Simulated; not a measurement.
# Formation energy of BiF3-type ThF3

Level of theory: DFT, LDA, scalar-relativistic, no spin polarisation; plane waves to 420 eV with PAW datasets, Γ-centred 10×10×10 mesh, 0.05 eV Gaussian smearing. The datasets are the program's generated set soft_2.

The cell came from substitution into a structure type; whether the compound takes it is for experiment to say.

The structure is cubic, space group Fm-3m (No. 225). Conventional cell: a = 5.731 Å, b = 5.731 Å, c = 5.731 Å, α = 90.00°, β = 90.00°, γ = 90.00°. Th (site symmetry m-3m) is surrounded by 8 F at 2.48 Å. F (site symmetry m-3m) has 8 F at 2.48 Å as nearest neighbours. Around F (site symmetry -43m) lie 4 Th at 2.48 Å and 4 F at 2.48 Å. (Neighbours are counted to 15 % beyond the shortest distance.)

The elements were computed in their standard states (gases as isolated molecules) with the same datasets, cutoff and functional (metals past bismuth relaxed, though not below 94.5 % of their measured volumes, the rest of the way estimated from pressure and bulk modulus). Absolute energies hang on the potentials; compare differences alone.

Energy of the relaxed cell (4 atoms, smearing extrapolated to zero): -15259.189 eV. Elements, in eV/atom: Th -12872.385, F -790.694.

Q: What is the formation energy?

A: [-15259.189 − (1 × -12872.385 + 3 × -790.694)] / 4 = -3.68 eV/atom, or -355 kJ per mole of atoms.

The value is for 0 K, without zero-point energy and without any correction for the binding of gas molecules. Uncorrected semilocal values for oxides, chalcogenides and halides often miss by tenths of an eV an atom. A negative value shows stability against the elements alone, not against other compounds or structures.

The calculation's cell holds 33 valence electrons, an odd number. Without magnetic order each band takes two, so one stays part-filled and the crystal must be a metal. (Only strong correlation, outside this picture, could make a Mott insulator of it.) A formal count (Th⁴⁺, F⁻) leaves 1 electron a formula unit beyond the anions' closed shells. It goes into the bands above the anion p states, which fits the metal found.

No spin–orbit coupling, a notable omission for heavy elements. Spin polarisation wasn't tried.

Run times: 5 of the runs behind this (LDA single point; inputs of 4 atoms) took 1.7 to 6.5 s of wall time each (median 2.1 s), on 4 threads (processor not recorded). Launch command: `dft run input.yaml --threads 4 --pin off --max-ram 4096MiB --backend cpu --events-out ev --progress --plain --runs-dir out`. The program was a development build.
